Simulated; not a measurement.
With DFT-PBEsol with PAW potentials, InAs in the rock salt structure (Fm-3m) relaxes to a = 5.652 Å. In has 6 nearest neighbours from 2.83 Å (octahedral); As has 6 nearest neighbours from 2.83 Å (octahedral). Against the elements it lies at -0.060 eV/atom, with no fitted shifts.

Electronic character: metallic (no gap). Gap from PBEsol with spin–orbit coupling: none (metallic).

An equation-of-state fit gives a bulk modulus of 717 kbar. The relaxed-ion elastic constants in GPa are C11 = 149, C12 = 32.7, C44 = 18.0. The elastic constants imply a Debye temperature near 242 K. The highest mode at Γ lies at 122 cm^-1.

The first step of the workflow began from a Materials Project structure, measured or hypothetical; the Crystallography Open Database copy checked does not list it. It is not the phase usual at ambient conditions (space group No. 216). The PBEsol relaxation kept the symmetry of its start; of distortions, only those at the zone centre were tested. As this level gives no gap, shear constants depend on the k-mesh and smearing (Fermi–Dirac, 0.1 eV here). As this level gives no gap, phonon frequencies hold no LO–TO term and depend on the k-mesh and smearing (Fermi–Dirac, 0.1 eV here). The references are the lowest solids computed at this level, not always the standard phases. Scalar-relativistic: spin–orbit coupling is off unless named, which matters more the heavier the elements.

Potentials: the later of the program's two PAW sets.
